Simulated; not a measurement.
SrNbO3: relaxation

The command:

```bash
dft run input.yaml --threads 2 --pin off --max-ram 4096MiB --backend cpu --events-out ev --progress --plain --runs-dir out
```

The input file (plane waves):

```yaml
crystal:
  lattice:
    - [4.07634954, 0.0, 0.0]
    - [0.0, 4.07634954, 0.0]
    - [0.0, 0.0, 8.15269907]
  atoms:
    - { symbol: Nb, position: [0.0, 0.0, 0.0], spin: 1.0 }
    - { symbol: Nb, position: [0.0, 0.0, 0.5], spin: 1.0 }
    - { symbol: O, position: [0.5, 0.0, 0.0] }
    - { symbol: O, position: [0.5, 0.0, 0.5] }
    - { symbol: O, position: [0.0, 0.5, 0.0] }
    - { symbol: O, position: [0.0, 0.5, 0.5] }
    - { symbol: O, position: [0.0, 0.0, 0.25] }
    - { symbol: O, position: [0.0, 0.0, 0.75] }
    - { symbol: Sr, position: [0.5, 0.5, 0.25] }
    - { symbol: Sr, position: [0.5, 0.5, 0.75] }
  symmetry: { detect: false, time_reversal: true }
kpoints:
  mp_grid: { grid: [6, 6, 3], shift: [0, 0, 0] }
magnetization:
  spin_polarized: true
scf:
  occupations: { method: fermi_dirac, width: 0.0325 }
  lower_state_search: "off"
hamiltonian:
  pseudopotentials: { kind: paw }
  xc: r2scan
  hubbard:
    projectors: all-electron-ortho-atomic
    sites: [{ species: Nb, l: d, u_eff: 2.73 }]
basis:
  ecutwfc: 500
  fft_grid_basis: typed
relax:
  max_steps: 40
output:
  forces: true
  stress: true
  eigenvalues: true
  bader: true
  populations: true
  elf: true
  write_potential: true
  volumetric_format: npy
  dos:
    e_range: [-12, 8]
    de: 0.05
    projected: { site_lists: { Nb: [Nb], O: [O], Sr: [Sr] } }
checkpoint:
  read: saved_state
```

Origin of the cell: a known structure type with other elements, at an estimated volume, so it need not be a known compound.

The saved state is a converged single point of the same cell, with its larger moments on Nb1 up, Nb2 up.

The program first moved the atoms by about 0.01 Å at random, to leave a saddle point that the symmetry would hold.

Steps:

```
step  ΔF (meV/atom)  max force component (eV/Å)  SCF iterations  step was
   1            0.0                       0.706             111  accepted
   2           -0.5                       0.461              18  accepted
   3           -3.6                       0.100              14  accepted
   4           -3.8                       0.051              14  accepted
   5           -3.5                       0.270              11  rejected
   6           -3.9                       0.013              14  accepted
   7           -3.9                       0.003               9  accepted
   8           -3.9                       0.002               5  accepted
```

Before:

Space group Pm-3m (No. 221); the run's cell has a = 4.076 Å, b = 4.076 Å, c = 8.153 Å, α = 90.00°, β = 90.00°, γ = 90.00°. Shortest distances: Nb–O 2.04 Å, O–O 2.88 Å, O–Sr 2.88 Å, Nb–Sr 3.53 Å.

After:

Space group P4/mmm (No. 123); the run's cell has a = 4.076 Å, b = 4.076 Å, c = 8.153 Å, α = 90.00°, β = 90.00°, γ = 90.00°. Shortest distances: Nb–O 1.99 Å, O–O 2.85 Å, O–Sr 2.88 Å, Nb–Sr 3.53 Å.

```xyz
10
Lattice="4.0763 0.0000 0.0000 0.0000 4.0763 0.0000 0.0000 0.0000 8.1527" Properties=species:S:1:pos:R:3 pbc="T T T"
Nb   -0.0008    0.0037    0.0026
Nb   -0.0008    0.0036    4.0789
O     2.0373    0.0036    0.0026
O     2.0374    0.0039    4.0789
O    -0.0008    2.0418    0.0027
O    -0.0012    2.0417    4.0790
O    -0.0009    0.0036    1.9926
O    -0.0008    0.0035    6.1653
Sr    2.0375    2.0417    2.0341
Sr    2.0374    2.0419    6.1236
```

```
Free energy lowered by                                  : 3.9 meV/atom
Final pressure                                          : -1.47 GPa
Relaxation steps listed                                 : 8
Site moments at the end (small spheres, which read low) : Nb1 +0.4, Nb2 +0.6 μB
Total moment                                            : 2.00 μB
```

Caveats: the SCF threshold is looser than advised for a stress; the magnetic state was chosen at the start cell and may not be the lowest after relaxing; the program displaced the start to leave a saddle point; the program can leave such a cell on a higher state.

It ran for 1200 s of wall time on 2 CPU thread(s) of a shared host, from a saved density.
